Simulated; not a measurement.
SiO2:
```yaml
crystal:
  lattice:
    - [0.00000, 3.70063, 3.70063]
    - [3.70063, 0.00000, 3.70063]
    - [3.70063, 3.70063, 0.00000]
  atoms:
    - { symbol: Si, position: [0.75000, 0.75000, 0.75000] }
    - { symbol: Si, position: [0.50000, 0.50000, 0.50000] }
    - { symbol: O, position: [0.62500, 0.62500, 0.12500] }
    - { symbol: O, position: [0.62500, 0.12500, 0.62500] }
    - { symbol: O, position: [0.62500, 0.62500, 0.62500] }
    - { symbol: O, position: [0.12500, 0.62500, 0.62500] }
```

Cartesian axes are those of the cell as given.

Task: Give the high-frequency dielectric tensor and the Born effective charge tensors of the independent atoms from DFPT, the unnamed program at the r²SCAN level (PAW).

Result: 
ε∞:
```
2.01  0.00  0.00
0.00  2.01  0.00
0.00  0.00  2.01
```
Z* of atom 1 (Si), rows: field, columns: displacement, in e:
```
3.47  0.00  0.00
0.00  3.47  0.00
0.00  0.00  3.47
```
Z* of atom 3 (O), rows: field, columns: displacement, in e:
```
-1.74  -0.71   0.71
-0.71  -1.74   0.71
 0.71   0.71  -1.74
```

Static charges for comparison (Bader): Si1 +3.38, O3 -1.69 e. Born charges measure polarisation by displacement and can exceed these by far.

Space group Fd-3m. This is a known high-temperature phase of the composition, computed here at zero pressure and temperature. Symmetry was held in the r²SCAN relaxation. At this level the phase is dynamically unstable (imaginary phonons).

Potentials: the later of the program's two PAW sets.
